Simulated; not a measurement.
Question: Monolayer Bi$_{2}$NiSe$_{4}$ (MnBi2Te4-type, P-3m1 in the vacuum cell, 7 atoms) is relaxed with the unnamed program at the PBE level (PAW). What in-plane lattice and thickness result?

Answer: a = 4.025 Å; 9.84 Å between the outermost nuclei.

Band gap: 0.21 eV (indirect). Valence-band maximum: on the K–Γ line, 50 % of the way from K. Conduction-band minimum: on the Γ–M line, 70 % of the way from Γ. Ionisation potential (Kohn–Sham): 5.09 eV. Electron affinity (Kohn–Sham): 4.88 eV. Electron effective mass, in the valley on the Γ–M line, 70 % of the way from Γ: 0.48 along x, 0.98 along y (mₑ). Hole effective mass, in the valley on the K–Γ line, 50 % of the way from K: 0.33 along x, 0.73 along y (mₑ); this valley's principal axes are tilted from x and y, so its lightest and heaviest masses lie further apart than these two. Magnetic order: ferromagnetic. Net moment: 0.29 μB per atom.

The layer was typed in or built on a layer type; whether it exists free-standing was not checked. The PBE relaxation kept the symmetry of its start; whether a distortion lowers the energy is not shown. Magnetic state: ferromagnetic, the only order run, not a proven ground state. The cell computed holds one magnetic atom, so no antiferromagnetic order was within reach. No Hubbard U is applied. Scalar-relativistic: spin–orbit coupling is off unless named, which matters more the heavier the elements.

Potentials: the later of the program's two PAW sets.
